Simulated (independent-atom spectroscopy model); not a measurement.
# Sr₄PrMn₅O₁₅: X-ray fluorescence

Material: Sr₄PrMn₅O₁₅, density 5.701 g/cm³ (from a DFT-relaxed cell). Calculated with the Sherman equation for a thick sample under monochromatic light: primary fluorescence only, ideal detector. Only a fixed set of main lines is modelled (Kα, Kβ; from Sc Lℓ, Lη, Lα, Lβ1-4,6,15, Lγ1-3; from Gd Mα and Mβ, which are rough), and Siegbahn partners within 80 eV are merged at their weighted mean. Lines under 1 keV or 0.3 % are left out.

Input settings:

```yaml
task: "xrf"
elements: ["Sr", "Pr", "Mn", "O"]
counts: [4, 1, 5, 15]
density: 5.701   # g/cm^3
photon_energy: 15.0   # keV
incidence_angle: 30   # deg
take_off_angle: 60   # deg
```

Conditions: 15 keV photons, incidence 30°, take-off 60° from the surface.

| energy (keV) | assignment | relative intensity | depth (μm) |
| --- | --- | --- | --- |
| 1.806 | Sr Lα1,2 | 0.32 | 0.97 |
| 5.031 | Pr Lα1,2 | 9.4 | 5.5 |
| 5.489 | Pr Lβ1 | 6.6 | 6.5 |
| 5.497 | Pr Lβ4 | 1.2 | 6.6 |
| 5.593 | Pr Lβ3 | 1.9 | 6.8 |
| 5.851 | Pr Lβ2,15 | 2.1 | 7.4 |
| 5.895 | Mn Kα1,2 | 100.0 | 7.5 |
| 6.327 | Pr Lγ1 | 1.2 | 7.0 |
| 6.490 | Mn Kβ1,3 | 11.9 | 6.7 |
| 6.610 | Pr Lγ2,3 | 0.51 | 4.7 |

The depth is the 1/e sampling depth of each line in this geometry.

No peak is listed for O: its lines are not excited, lie outside the range or fall under the cut.
